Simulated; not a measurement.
The relaxed structure here is a generated cell of Zr: the first start was made by a random draw of sites in a space group, and the end was not matched to a known phase here, so it may be hypothetical. Known forms of Zr include space group No. 194.

One stationary structure of Zr. Space group R-3m (No. 166), AFLOW prototype A_hR3_166_ac (C19, as in Sm). The numbers are results of r2SCAN (plane waves to 500 eV, PAW, scalar-relativistic), not measurements.

Space group R-3m, hexagonal axes (No. 166); a = 3.2387 Å, b = 3.2387 Å, c = 23.3249 Å, α = 90.00°, β = 90.00°, γ = 120.00°

| atom | site | symmetry | x | y | z |
|---|---|---|---|---|---|
| Zr | 6c | 3m | 0.0000 | 0.0000 | 0.2771 |
| Zr | 3b | -3m | 0.0000 | 0.0000 | 0.5000 |
(The calculation used a cell of 3 atoms; values per cell refer to that cell.)

- Volume per atom = 23.54 Å³
- Band gap = zero (metallic)
- Density of states at the Fermi level = about 0.99 states/eV/atom (0.05 eV Fermi–Dirac broadening, 17×17×17 k-mesh)
- Shortest distances = Zr–Zr 3.18 Å
- k-mesh = 17×17×17

Band energies at high-symmetry points (eV from the Fermi level; labels of this space group; no spin-orbit coupling), from −5 eV up to 0.9 eV:

```json
[
 {"point": "Γ", "energies": "-3.40 -3.38 0.06 0.17"},
 {"point": "T", "energies": "-4.98 -3.08 0.40 0.60 0.88 0.88"},
 {"point": "H2", "energies": "-1.84 -1.42 -1.41 -1.31 -1.28 -1.18 -0.04 0.18 0.35"},
 {"point": "H0", "energies": "-1.84 -1.42 -1.41 -1.31 -1.28 -1.18 -0.04 0.18 0.35"},
 {"point": "L", "energies": "-3.08 -2.53 -2.45 -1.67 -1.61 0.00 0.56 0.81"},
 {"point": "S0", "energies": "-1.84 -1.40 -1.38 -1.35 -1.28 -1.15 0.00 0.12 0.35"},
 {"point": "S2", "energies": "-1.84 -1.40 -1.38 -1.35 -1.28 -1.15 0.00 0.12 0.35"},
 {"point": "F", "energies": "-3.06 -2.66 -2.48 -1.94 -0.67 -0.38 0.84"}
]
```

No spin polarisation in the result.

It was reached from a disturbed copy of a Cmmm (No. 65) cell, against which it lies -0.13 eV/atom.
